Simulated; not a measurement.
K2GeF6 in space group P-3m1 (No. 164; K on 2d, Ge on 1a, F on 6i) at seven volumes, plane-wave PAW r²SCAN, shape and atoms relaxed at each. One row is withheld.

```json
[
 {"V (Å³/atom)": "12.716", "P (GPa)": "4.29", "gap on the k-mesh (eV)": "7.58"},
 {"V (Å³/atom)": "13.135", "P (GPa)": "2.54", "gap on the k-mesh (eV)": "7.47"},
 {"V (Å³/atom)": "13.554", "P (GPa)": "1.13", "gap on the k-mesh (eV)": "7.37"},
 {"V (Å³/atom)": "13.973", "P (GPa)": "0.00", "gap on the k-mesh (eV)": "7.27"},
 {"V (Å³/atom)": "14.393", "P (GPa)": "?", "gap on the k-mesh (eV)": "?"},
 {"V (Å³/atom)": "14.812", "P (GPa)": "-1.59", "gap on the k-mesh (eV)": "7.11"},
 {"V (Å³/atom)": "15.231", "P (GPa)": "-2.12", "gap on the k-mesh (eV)": "7.03"}
]
```

Problem. Fit the shown pressures and predict the withheld one.

Solution. P = (3/2)B₀(x^(7/2) − x^(5/2))[1 + (3/4)(B′ − 4)(x − 1)] with x = (V₀/V)^(2/3). Least squares on the six rows gives V₀ = 13.975 Å³/atom, B₀ = 33.2 GPa, B′ = 6.76. At V = 14.393, x = 0.9805 and P = -0.89 GPa. The run itself gave -0.90 GPa.

Problem. Do the same for the gap.

Solution. A parabola in y = ln(V/V₀) gives E_g = 7.27 + (-3.0)y + (2)y² eV; at y = 0.0295 that is 7.19 eV. The run gave 7.19 eV.

The workflow started from a Materials Project entry (that database holds measured and hypothetical structures alike); the Crystallography Open Database files this formula in space group No. 164, but the cells were not matched. Whether it is the stable phase at ambient conditions was not checked. Symmetry was held in the r²SCAN relaxation; whether a distortion lowers the energy is not shown. Scalar-relativistic: spin–orbit coupling is off unless named, which matters more the heavier the elements.

Potentials: the later of the program's two PAW sets.
